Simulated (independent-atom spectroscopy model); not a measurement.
## Angle-resolved photoemission from 0.82 nm Sn on GaN

Model calculation of the angle-resolved photoelectron peak ratio of a uniform film on a substrate, with effective attenuation lengths from TPP-2M inelastic mean free paths (nominal band gaps) corrected for elastic scattering by the single-scattering albedo, Dirac-Hartree-Slater cross sections, magic-angle geometry in the dipole approximation. Angles are from the surface normal. Film Sn (6.5 g/cm³) on GaN (6.15 g/cm³), photon energy 5414.7 eV, peaks Sn 2p3/2 (film) and Ga 2s (substrate).

Attenuation lengths: 2.61 nm for the film peak in the film, 6.44 nm for the substrate peak in the film and 5.36 nm in the substrate.

The ratio is R = R∞·[1 − exp(−d/(L_f cos θ))]/exp(−d/(L_s cos θ)), with L_f and L_s the first two lengths and R∞ = 2.762 the ratio of the bulk signals, which holds the third.

```csv
emission angle (°),film/substrate ratio
0,0.846
10,0.858
20,0.899
30,0.973
40,1.10
45,1.19
50,1.30
55,1.45
```
